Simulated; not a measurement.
Starting cell, PbI$_{2}$ (CdI2 type):

```
CELL_PARAMETERS angstrom
      9.11802     0.00000     0.00000
     -2.27951     3.94822     0.00000
      0.00000     0.00000     6.97266
ATOMIC_POSITIONS crystal
  Pb 0.00000 0.00000 0.00000
  Pb 0.50000 0.00000 0.00000
  I  0.16667 0.66667 0.27094
  I  0.66667 0.66667 0.27094
  I  0.33333 0.33333 0.72906
  I  0.83333 0.33333 0.72906
```

In this cell atom 6 (I, nearest neighbour Pb at 3.240 Å; its periodic images, 4.6 Å or more away, move with it) is moved by s along Cartesian z, unit vector (0.000, 0.000, 1.000); all other atoms and the cell stay fixed.

The numbers are results of PBE-D3(BJ) (plane waves to 420 eV, PAW, scalar-relativistic), not measurements. k mesh 7×7×4 (Γ-centred), Fermi-Dirac smearing 0.05 eV. Energies are smeared free energies. PbI2 was relaxed with its symmetry unable to fall. Spin-orbit coupling is left out, though I and Pb are heavy. ΔE is measured from the undisplaced structure.

```tsv
s (Å)	ΔE (meV/cell)
-0.970	withheld
-0.776	774
-0.582	462
-0.388	218
-0.194	58
0.000	0
0.194	63
0.388	260
0.582	596
0.776	1062
0.970	1638
```

Fit a polynomial form (powers 2, 3, 4) to the given rows and predict ΔE at s = -0.970.

Least squares on the 10 given rows: ΔE = (1641)·s² + (307.9)·s³ + (-207.5)·s⁴, in meV/cell with s in Å; root-mean-square residual 4.5 meV/cell. At -0.970 the fit gives 1079 meV/cell; the calculation gives 1145 meV/cell, so the extrapolation is off by -66 (-5.8 %). The quadratic term alone would give 1544 meV/cell.

(For displaced atoms, the force is minus the slope of the energy, and its curvature is a force constant, which sets phonon frequencies.)
